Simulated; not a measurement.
Input file:

```yaml
crystal:
  lattice:
    - [6.473605202, 0.0126649627, 0.0706243238]
    - [0.0126600159, 6.2440695225, 0.0305586591]
    - [-2.0878558529, 0.0195902291, 4.8981721798]
  atoms:
    - { symbol: Cu, position: [0.9752517509, 0.4005931794, 0.2181154105] }
    - { symbol: Cu, position: [0.0406192117, 0.8724602369, 0.3062791001] }
    - { symbol: Cu, position: [0.0404450469, 0.6031990354, 0.7907028754] }
    - { symbol: Cu, position: [0.9644271388, 0.1195721033, 0.7109227385] }
    - { symbol: Cl, position: [0.6930149762, 0.080566005, 0.8640973503] }
    - { symbol: Cl, position: [0.3125194026, 0.5546747184, 0.6500222089] }
    - { symbol: Cl, position: [0.3033211323, 0.9457950993, 0.1199864678] }
    - { symbol: Cl, position: [0.7054980336, 0.421462389, 0.3875152563] }
    - { symbol: O, position: [0.1001695702, 0.1573819332, 0.4231780861] }
    - { symbol: O, position: [0.881126387, 0.6496323458, 0.0294236272] }
    - { symbol: O, position: [0.8602852444, 0.8752423386, 0.523992552] }
    - { symbol: O, position: [0.1233211844, 0.3194222192, 0.9757663874] }
basis:
  ecutwfc: 420
kpoints:
  mp_grid: { grid: [6, 6, 8] }
hamiltonian:
  xc: pbe
  dispersion: d3bj
scf:
  occupations: { method: gaussian, width: 0.05 }
output:
  forces: true
  stress: true
  eigenvalues: true
  populations: true
```

Launched with
```bash
dft run input.yaml --threads 2 --pin off --max-ram 3584MiB --backend cpu --events-out ev --progress --plain --runs-dir out
```

Theory: DFT PBE+D3(BJ), scalar-relativistic, plane waves, PAW.

Abridged output (final results; tables in files aren't shown):

```
SCF 1 converged in 17 iterations: F = -33083.755749 eV  dr2 = 1.56e-8
SCF converged after 17 iterations
Free energy (F): -33083.755749 eV
Harris-Foulkes:  -33083.755749 eV  (|F-HF|=3.18e-9)
Internal energy: -33083.755668 eV  (E = F + TS)
E sigma→0 (E₀):  -33083.755708 eV
Entropy (-TS):   -0.000082 eV (-0.007 meV/atom)
Fermi energy:    4.693152 eV
--- Per-component energies (eV) ---
  E_band       = -2442.772223
  E_kinetic    = 2511.765279
  E_local      = -30383.838844  (includes V_loc(G=0)·N_el)
  E_nonlocal   = 1844.793730
  E_hartree    = 13389.957149
  E_xc         = -1071.504927
  E_vxc        = -1312.978500  (∫ρ·V_xc dr)
  E_paw        = -9890.431719  (= ΣΔE_a)
  E_vpaw       = -1882.444492  (= ΣTr[D̂ρ^β])
  E_aug_tail   = 0.010796  (compensation charges beyond the density's cutoff)
  E_ewald      = -9482.095529
  E_disp       = -2.411603  (pairwise vdW)
  E_smearing   = -0.000082  (= −TS)
--- Forces (eV/Å), atoms counted from 1 ---
  atom   1  Cu    -0.56998862    -1.38702359    -0.16888020
  atom   2  Cu    -0.03885404     0.84846842    -1.10765735
  atom   3  Cu    -0.68016070     0.37885305     0.44749782
  atom   4  Cu    -0.01936334    -0.07146136    -0.02300650
  atom   5  Cl     0.03870685    -0.02981493    -0.04640432
  atom   6  Cl    -0.05819493     0.39095689    -0.30583255
  atom   7  Cl    -0.43166968    -0.77643425     0.17938331
  atom   8  Cl     0.33677198     0.32139316    -0.23271369
  atom   9  O     -0.52047853    -0.39093605     1.60919581
  atom  10  O      1.08923013     0.11989197     0.32055148
  atom  11  O      1.34070146    -1.04717380    -0.04473414
  atom  12  O     -0.48669009     1.64328260    -0.62738020
--- Stress (GPa, compression-positive) ---
       -4.979955       0.761189       0.761689
        0.761189      -1.503473       0.306682
        0.761688       0.306682      -1.690127
  P = ⅓ Tr σ = -2.7245 GPa (-27.245 kbar)
--- Band table (eV; the first three rows and the last of 148) ---
  k-point 0: bands = ["-108.1509", "-108.1227", "-107.8572", "-107.6807", "-65.9903", "-65.9715", "-65.6211", "-65.5760", "-65.5075", "-65.5018", "-65.3690", "-65.2845", "-64.8720", "-64.8495", "-64.6102", "-64.4555", "-13.5979", "-12.8870", "-12.8108", "-12.5750", "-9.4404", "-9.2191", "-9.1878", "-8.8800", "-1.0957", "-0.8991", "-0.8321", "-0.3425", "0.0048", "0.1361", "0.3059", "0.4747", "0.6118", "0.6897", "0.8070", "1.0040", "1.1969", "1.3129", "1.5002", "1.6814", "1.7136", "1.9907", "2.0272", "2.3011", "2.3660", "2.4127", "2.5470", "2.6257", "2.7180", "2.8064", "2.8494", "2.9508", "3.1171", "3.2470", "3.5092", "3.5730", "3.6350", "3.8459", "4.0153", "4.0834", "4.2657", "4.3590", "4.471 ...
  k-point 1: bands = ["-108.1509", "-108.1227", "-107.8572", "-107.6807", "-65.9903", "-65.9715", "-65.6211", "-65.5760", "-65.5075", "-65.5018", "-65.3690", "-65.2845", "-64.8720", "-64.8495", "-64.6102", "-64.4555", "-13.5761", "-12.9229", "-12.8052", "-12.5655", "-9.4353", "-9.2219", "-9.1873", "-8.8919", "-1.1362", "-0.9266", "-0.7821", "-0.2927", "-0.0138", "0.0766", "0.2261", "0.5011", "0.6055", "0.7539", "0.8432", "1.0779", "1.2160", "1.3074", "1.5318", "1.6335", "1.7638", "1.9962", "2.0233", "2.2474", "2.3472", "2.3800", "2.5337", "2.6248", "2.6992", "2.7935", "2.8840", "3.0000", "3.0847", "3.3219", "3.4630", "3.5686", "3.6822", "3.8449", "4.0004", "4.1259", "4.2004", "4.3171", "4.48 ...
  k-point 2: bands = ["-108.1509", "-108.1227", "-107.8572", "-107.6807", "-65.9903", "-65.9715", "-65.6211", "-65.5760", "-65.5075", "-65.5018", "-65.3690", "-65.2845", "-64.8720", "-64.8495", "-64.6102", "-64.4555", "-13.5144", "-13.0103", "-12.7948", "-12.5478", "-9.4216", "-9.2309", "-9.1835", "-8.9220", "-1.2039", "-1.0174", "-0.6578", "-0.1960", "-0.0525", "-0.0006", "0.1507", "0.5203", "0.6070", "0.7677", "0.9157", "1.2208", "1.2716", "1.3575", "1.4842", "1.6400", "1.8152", "1.9583", "2.0391", "2.1841", "2.3270", "2.3665", "2.5121", "2.5588", "2.6970", "2.7973", "2.9454", "3.0134", "3.1563", "3.3446", "3.4442", "3.5366", "3.6995", "3.8224", "3.9502", "4.0478", "4.1957", "4.3663", "4.4 ...
  k-point 147: bands = ["-108.1509", "-108.1227", "-107.8572", "-107.6807", "-65.9903", "-65.9715", "-65.6211", "-65.5760", "-65.5075", "-65.5018", "-65.3690", "-65.2845", "-64.8720", "-64.8495", "-64.6102", "-64.4555", "-13.3024", "-13.1587", "-12.8417", "-12.5744", "-9.3497", "-9.2503", "-9.2062", "-9.0000", "-0.9621", "-0.7852", "-0.5796", "-0.3645", "-0.2000", "0.0684", "0.2486", "0.3288", "0.5587", "0.7517", "0.8389", "1.0536", "1.2659", "1.3279", "1.4539", "1.6648", "1.7703", "1.8599", "2.0600", "2.1264", "2.2867", "2.4521", "2.4934", "2.6166", "2.7616", "2.8534", "2.9348", "3.0258", "3.1297", "3.3876", "3.5779", "3.6224", "3.6631", "3.8480", "3.9984", "4.1669", "4.2607", "4.4189", "4. ...
--- Löwdin populations: 12 sites ---
  site symbol q [e]
     0     Cu     17.8100
     1     Cu     17.8582
     2     Cu     17.9193
     3     Cu     17.8104
     4     Cl      7.2933
     5     Cl      7.3231
     6     Cl      7.2527
     7     Cl      7.3259
     8      O      6.6934
     9      O      6.7201
    10      O      6.6625
    11      O      6.6682
  spilling = 0.005179 (of n_electrons = 128.000000)
```

The run converged.

It took 93 s on 2 threads of Intel(R) Xeon(R) 6975P-C (Granite Rapids), on a shared host, peak memory 1.6 GiB.